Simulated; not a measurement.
LiMg3H: balancing the decomposition

Level of theory: DFT PBE, scalar-relativistic, plane waves, PAW. Settings: cutoff 420 eV, Γ-centred meshes spaced at most about 0.3 Å⁻¹, and about 0.25 Å⁻¹ or finer for metals (2π included), Gaussian smearing. No spin polarisation.

Formation energies are uncorrected and refer to the elements' standard structures at the same level (H₂ as a molecule).

Temperature and zero-point effects are left out. With hydrogen, zero-point motion can shift formation energies by some tens of meV/atom.

A trial structure of LiMg3H (reached from: random cell; relaxed: space group P6/mmm (No. 191), a = 6.327 Å, c = 3.157 Å) has a formation energy of 0.307 eV/atom. At its composition the lowest mixture among the elements and 8 reference phases computed alike (others may be missing) consists of these:

```
      phase         source  ΔE_f (eV/atom)
 Mg (solid)        element          -0.002
LiH (Fm-3m)  textbook type          -0.417
```

The lowest database cell of Mg (-0.002) lies slightly below the reference, hence the non-zero entry.

Task: Write the balanced decomposition and find its energy per atom, per formula unit and per mole of formula units.

Result: Balancing Li, Mg and H gives LiMg3H → 3 Mg + LiH. The left side holds 5 atoms, and the products take 3/5 (Mg) and 2/5 (LiH) of them. The mixture therefore lies at 3/5 × (-0.002) + 2/5 × (-0.417) = -0.168 eV/atom. The reaction energy is -0.168 − (0.307) = -0.475 eV/atom. Times 5 atoms that is -2.375 eV per LiMg3H, and times 96.485 it is -229 kJ per mole of LiMg3H. Decomposition is downhill, so the trial structure is unstable against this mixture.
